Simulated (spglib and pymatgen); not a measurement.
## MnPt₃ in Pm-3m

```cif
data_MnPt3
_chemical_formula_sum 'Mn1 Pt3'
_space_group_name_H-M_alt 'Pm-3m'
_space_group_IT_number 221
_space_group_name_Hall '-P 4 2 3'
_cell_length_a 3.91096
_cell_length_b 3.91096
_cell_length_c 3.91096
_cell_angle_alpha 90.000
_cell_angle_beta 90.000
_cell_angle_gamma 90.000
loop_
_atom_site_label
_atom_site_type_symbol
_atom_site_symmetry_multiplicity
_atom_site_Wyckoff_symbol
_atom_site_fract_x
_atom_site_fract_y
_atom_site_fract_z
_atom_site_occupancy
Mn1 Mn 1 a 0.00000 0.00000 0.00000 1
Pt1 Pt 3 c 0.00000 0.50000 0.50000 1
```

Q: How many optical modes are there at Γ, of which symmetry, and which show in IR and Raman spectra?

A: Point group m-3m, 4 atoms in the primitive cell, 12 modes. Γ = 3T1u + T2u. Acoustic: T1u. IR active: 2T1u. Raman active: none. Silent: T2u. (Labels as in phonopy's character tables, standard setting.)

The structure is the DFT-relaxed one (GGA, GGA+U or r2SCAN) of Materials Project entry mp-1180. By spglib and pymatgen, symprec 0.01 Å.
